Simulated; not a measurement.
Here is the system:

HfRh:
```cif
data_HfRh
_chemical_formula_sum 'Hf1 Rh1'
_space_group_name_H-M_alt 'Pm-3m'
_space_group_IT_number 221
_space_group_name_Hall '-P 4 2 3'
_cell_length_a 3.27392
_cell_length_b 3.27392
_cell_length_c 3.27392
_cell_angle_alpha 90.000
_cell_angle_beta 90.000
_cell_angle_gamma 90.000
loop_
_atom_site_label
_atom_site_type_symbol
_atom_site_symmetry_multiplicity
_atom_site_Wyckoff_symbol
_atom_site_fract_x
_atom_site_fract_y
_atom_site_fract_z
_atom_site_occupancy
Hf1 Hf 1 a 0.00000 0.00000 0.00000 1
Rh1 Rh 1 b 0.50000 0.50000 0.50000 1
```

This is the PBE-relaxed structure.

Q: All from DFT-PBE with PAW potentials, unless another level is named. Estimate the density of states at the Fermi level.

A: 0.98 states/eV per atom (mean over ±0.08 eV).

Q: Predict the formation energy from the elements (no fitted shifts).

A: -0.82 eV/atom.

Q: Next, the gap with spin–orbit coupling?

A: none (metallic).

The first step of the workflow began from a Materials Project structure, measured or hypothetical; the Crystallography Open Database files this formula in space group No. 221, but the cells were not matched. Its standing as an ambient phase is unchecked. The cell was relaxed with PBE under the symmetry of its start; of distortions, only those at the zone centre were tested. No spin polarisation was allowed. The references are the lowest solids computed at this level, not always the standard phases. Spin–orbit coupling is left out wherever it is not named.

Potentials: the later of the program's two PAW sets.
